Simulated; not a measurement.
An input:

Input:
```yaml
crystal:
  lattice:
    - [3.5575165387, 0.0, 0.0]
    - [0.0, 3.5575165387, 0.0]
    - [0.0, 0.0, 5.113211478]
  atoms:
    - { symbol: Zr, position: [0.0, 0.0, 0.0] }
    - { symbol: Zr, position: [0.5, 0.5, 0.5] }
    - { symbol: O, position: [0.0, 0.5, 0.2934413047] }
    - { symbol: O, position: [0.0, 0.5, 0.7934413047] }
    - { symbol: O, position: [0.5, 0.0, 0.2065586953] }
    - { symbol: O, position: [0.5, 0.0, 0.7065586953] }
kpoints:
  mp_grid: { grid: [8, 8, 6] }
  band_path:
    path:
      - [[0.0, 0.0, 0.0], [0.0, 0.5, 0.0], [0.5, 0.5, 0.0], [0.0, 0.0, 0.0], [0.0, 0.0, 0.5], [0.0, 0.5, 0.5], [0.5, 0.5, 0.5], [0.0, 0.0, 0.5]]  # Γ-X-M-Γ-Z-R-A-Z
      - [[0.0, 0.5, 0.0], [0.0, 0.5, 0.5]]  # X-R
      - [[0.5, 0.5, 0.0], [0.5, 0.5, 0.5]]  # M-A
      - [VBM, CBM]
    npoints: 12
basis: { xc_grid: 2 }
hamiltonian:
  xc: lda
  pseudopotentials: { paw: { folder: ./paw }, kind: paw }
scf:
  n_extra_bands: 12
  convergence: { dr2_threshold: 0.0000000001 }
  occupations: { method: fixed }
checkpoint: { write: static.run }
output:
  forces: true
  stress: true
  eigenvalues: true
  cutoff_correction: 700 eV
  dos:
    e_range: [-15.0, 12.0]
    de: 0.05
    nscf_kmesh: { grid: [12, 12, 8] }
    projected: { site_lists: { cell: [O, Zr] } }
```

### Question
How many symmetry operations and irreducible k-points will the run report?

### Answer
16 operations, 60 of 384 k-points.

### Question
With a cutoff of 420 eV, how many plane waves at Γ?

### Answer
1253.

It took about 50 core-seconds (a rough figure) on shared server cores.

Space group P4_2/nmc. This is a known high-temperature phase of the composition, computed here at zero pressure and temperature. The cell was relaxed with LDA under the symmetry of its start; whether a distortion lowers the energy is not shown. The run is not spin-polarised.

Potentials: the earlier of the program's two PAW sets. The files were generated under PBE; for other functionals the program regenerates the frozen cores, and for LDA and PBEsol the local potential too.

The program is a plane-wave DFT code.
